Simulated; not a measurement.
GaP (zinc blende, F-43m), DFT-PBEsol with PAW potentials. The conduction-band minimum lies on the Γ–X line, 86 % of the way from Γ, with 6 equivalent valleys. Second derivatives d²E/dk² of the lowest band at one valley (eV·Å²), along Cartesian directions:

```json
[
 {"direction": "[100]", "d²E/dk²": "6.851"},
 {"direction": "[010]", "d²E/dk²": "33.93"},
 {"direction": "[001]", "d²E/dk²": "33.93"},
 {"direction": "[110]", "d²E/dk²": "20.40"},
 {"direction": "[101]", "d²E/dk²": "20.40"},
 {"direction": "[011]", "d²E/dk²": "33.80"}
]
```

Q: Find the principal effective masses, the density-of-states mass and the conductivity mass.

A: Off-diagonal terms follow from H_xy = H[110] − (H_xx + H_yy)/2, and m*/mₑ = 7.620 eV·Å² over each eigenvalue: 0.22, 0.23, 1.1. One valley's DOS mass (m₁m₂m₃)^(1/3) = 0.38, conductivity mass 3/(Σ 1/mᵢ) = 0.31 mₑ.

Q: What effective density of states Nc follows at 300 K for parabolic valleys?

A: Nc = 2.509e19 × 6 × (0.38)^(3/2) ≈ 3.5e19 cm⁻³.

The PBEsol relaxation kept the symmetry of its start. Scalar-relativistic: spin–orbit coupling is off unless named, which matters more the heavier the elements.

Potentials: the earlier of the program's two PAW sets. The files were generated under PBE; for other functionals the program regenerates the frozen cores, and for LDA and PBEsol the local potential too.
